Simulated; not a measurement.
```yaml
crystal:
  lattice:
    - [2.2452531275, 1.2962974976, 3.6726032019]
    - [-2.2452531275, 1.2962974976, 3.6726032019]
    - [0.0, -2.5925949951, 3.6726032019]
  atoms:
    - { symbol: Ac, position: [0.5, 0.5, 0.5] }
    - { symbol: As, position: [0.0, 0.0, 0.0] }
basis:
  ecutwfc: 600
  ecutrho_ratio: 5
kpoints:
  mp_grid: { grid: [8, 8, 8] }
  band_path:
    path:
      - [[0.0, 0.0, 0.0], [0.5, 0.5, 0.5], [0.75027751, 0.24972249, 0.5]]
      - [[0.5, -0.24972249, 0.24972249], [0.5, 0.0, 0.0], [0.0, 0.0, 0.0], [0.37486125, -0.37486125, 0.0]]
      - [[0.62513875, 0.0, 0.37486125], [0.5, 0.0, 0.5], [0.0, 0.0, 0.0]]
    npoints: 14
hamiltonian:
  xc: pbesol
scf:
  occupations: { method: gaussian, width: 0.05 }
  n_extra_bands: 12
output:
  forces: true
  stress: true
  eigenvalues: true
  populations: true
  hubbard: { sites: [{ species: Ac, l: f }] }
  dos: { projected: true, de: 0.02, nscf_kmesh: { grid: [12, 12, 12] } }
  bader: false
```

Task: What does this input ask for?

Result: It asks for a single-point calculation of AcAs with PBEsol (scalar-relativistic), a cutoff of 600 eV (density cutoff 5 times that), a Γ-centred 8×8×8 mesh and Gaussian smearing of 0.05 eV, without spin polarisation. Forces, stress and eigenvalues are wanted, and also a band path, a projected density of states, Löwdin populations, the open shells' occupation matrices.

Task: How large is the problem?

Result: 36 valence electrons, 2109 plane waves at Γ, 12 symmetry operations and 65 irreducible k-points; it took 8 SCF iterations in all.

The start was a prototype's sites filled with these elements, not a measured cell.

A run of the PBEsol single point behind this (2 atoms in its input) took 11 s of wall time on 4 threads of Arm Neoverse V2, with a peak memory of 0.72 GiB. Launch command: `dft run input.yaml --threads 4 --pin off --max-ram 4096MiB --backend cpu --events-out ev --progress --plain --runs-dir out`. The host was shared, and the program was a development build.
